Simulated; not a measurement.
**Question.** Name crystals whose computed values (plane-wave PAW r²SCAN) fall in these windows: gap (eV) 1.5 to 1.9; ε∞ 7.7 to 10.

**Answer.** 

```
crystal               gap (eV)    ε∞
--------------------  --------  ----
CdSiP2, chalcopyrite      1.60  9.61
```
Others may fit too.

The cell was relaxed under the symmetry of its start. Spin–orbit coupling is left out wherever it is not named.

Potentials: the later of the program's two PAW sets.
